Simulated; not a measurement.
Is this Fe₃Pt₂ stable against decomposition?

Computed with DFT PBE, scalar-relativistic, plane waves, PAW. Settings: cutoff 420 eV, Γ-centred meshes spaced at most about 0.3 Å⁻¹, and about 0.25 Å⁻¹ or finer for metals (2π included), Gaussian smearing. Spin is collinear.

Formation energies are uncorrected and refer to the elements' standard structures at the same level.

These are static total energies at zero pressure. Spin–orbit coupling, which can matter for Pt, is left out. Another magnetic order may lie lower.

The competitors are the elements and 4 reference phases of this chemical system (from databases or known types: Fe2Pt, Fe3Pt, FePt, FePt3), relaxed at the same level; other known phases may be missing.

The candidate was reached from: Fe and Pt ordered on hcp sites.

```xyz
10
Lattice="2.7156 0.0000 0.0000 -1.3578 2.3518 0.0000 0.0000 0.0000 21.5790" Properties=species:S:1:pos:R:3 pbc="T T T"
Fe    0.0000    1.5679   19.5577
Fe    0.0000    1.5679    2.0213
Fe    0.0000    1.5679    6.4074
Fe    0.0000    1.5679   10.7895
Fe    0.0000    1.5679   15.1716
Fe    1.3578    0.7839    0.0000
Pt    1.3578    0.7839    4.2200
Pt    1.3578    0.7839    8.5983
Pt    1.3578    0.7839   12.9807
Pt    1.3578    0.7839   17.3590
```

The lowest competing mixture at this composition:

```json
{"phase": "Fe", "space group": "-", "source": "element", "share of atoms": "0.2000", "ΔE_f (eV/atom)": "-0.0018"}
{"phase": "FePt", "space group": "P4/mmm (No. 123)", "source": "COD", "share of atoms": "0.8000", "ΔE_f (eV/atom)": "-0.229"}
```

The lowest database cell of Fe (-0.0018) lies slightly below the reference, hence the non-zero entry.

Question: What are the hull's energy here, the candidate's formation energy and its margin?

Answer: The hull lies at -0.184 eV/atom, the weighted sum of the last column. The candidate has -0.027 eV/atom, which is 157 meV/atom above it. The candidate matches no cell in the subsets of the Crystallography Open Database and the Materials Project at hand. It is metastable at best. Whether it is a true minimum wasn't tested by phonons. It carries parallel moments up to 2.9 μB.
